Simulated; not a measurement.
La₂O₃ (La2O3 or Ni2Al3 type, P-3m1) at seven volumes, LDA (plane waves, PAW), shape and atoms relaxed at each. One row is withheld.

| V (Å³/atom) | P (GPa) |
|---|---|
| 14.143 | 13.76 |
| 14.610 | ? |
| 15.076 | 3.97 |
| 15.542 | -0.01 |
| 16.008 | -3.49 |
| 16.475 | -6.54 |
| 16.941 | -9.18 |

**Question.** Fit the shown pressures and predict the withheld one.

**Answer.** P = (3/2)B₀(x^(7/2) − x^(5/2))[1 + (3/4)(B′ − 4)(x − 1)] with x = (V₀/V)^(2/3). Least squares on the six rows gives V₀ = 15.540 Å³/atom, B₀ = 124 GPa, B′ = 3.50. At V = 14.610, x = 1.0420 and P = 8.52 GPa. The run itself gave 8.52 GPa.

Symmetry was held in the LDA relaxation; phonons on a q-mesh show no instability. Spin–orbit coupling is left out wherever it is not named.

Potentials: the earlier of the program's two PAW sets. The files were generated under PBE; for other functionals the program regenerates the frozen cores, and for LDA and PBEsol the local potential too.
